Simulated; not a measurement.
## CoPtO2, one structure, two calculations

Cell: a Materials Project structure (computed, not necessarily an observed phase).

```yaml
crystal:
  lattice:
    - [1.41227, 0.81537, 5.93939]
    - [-1.41227, 0.81537, 5.93939]
    - [0.00000, -1.63075, 5.93939]
  atoms:
    - { symbol: Co, position: [0.50000, 0.50000, 0.50000] }
    - { symbol: Pt, position: [0.00000, 0.00000, 0.00000] }
    - { symbol: O, position: [0.88776, 0.88776, 0.88776] }
    - { symbol: O, position: [0.11224, 0.11224, 0.11224] }
```

Atom numbers follow the list; atoms alike are taken as one site, whose name carries the number of the first.

First run. Method: Kohn–Sham DFT, PBE, plane waves and PAW, scalar-relativistic, collinear spin, 420 eV cutoff, Γ-centred 10×10×10 k-points, Fermi–Dirac smearing 0.02 eV. Start moments as typed (μB): 3 on each Co, none on the rest.

```
site  atom  V_zz (10²¹ V/m²)     η  m (μB)
  Co     1              1.71  0.00    0.00
  Pt     2              9.15  0.00   -0.07
   O     3              4.72  0.00    0.00
```

Second run. The same atoms and settings, except that the mesh is 13×13×13 and the Fermi–Dirac smearing is 0.05 eV.

(1) What does the second run give?

Answers

(1) 

| site | atom | V_zz | η | change of V_zz | m (μB) |
| --- | --- | --- | --- | --- | --- |
| Co | 1 | 1.73 | 0.00 | +0.02 | 0.00 |
| Pt | 2 | 11.68 | 0.00 | +2.53 | 0.00 |
| O | 3 | 4.70 | 0.00 | -0.02 | 0.00 |

The largest change of V_zz is on Pt, from 9.15 to 11.68. In per cent, |V_zz| changes by +28 on Pt, 0 on O (all sites that start above 2). The absolute magnetisation of the cell goes from 0.1 to 0.0 μB.

At this cell the PBE pressure is 6 GPa, so with PBE the cell would grow if it were relaxed. The entry's cell may itself be off. Spin–orbit coupling is left out, which by the program's warning shifts gradients at and beside heavy atoms such as Pt by some per cent, and by up to a factor of two. Semilocal functionals can leave a metal where correlation in the d or f shell opens a gap in the real compound, and that would change the values at and beside Co. With these PAW files V_zz is typically within 2 to 3 % of all-electron values, but misses above 10 % occur on Co.
For the first run: The run lost most of its start moments on Co; a state with other moments may lie lower. The magnetic order is the one that the run reached from its start moments, not necessarily the measured one (the real compound may not order at all).
For the second run: The start moments die out, and the run ends without spin.

Timing: of two timed runs behind this (inputs of 4 atoms), the shorter needed 55 s of wall time and the longer 67 s, on one thread of Arm Neoverse V1. Launch command: `dft run input.yaml --threads 1 --pin off --max-ram 3072MiB --backend cpu --events-out ev --progress --plain --runs-dir out`. The hosts were shared with other jobs. The program was a development build.
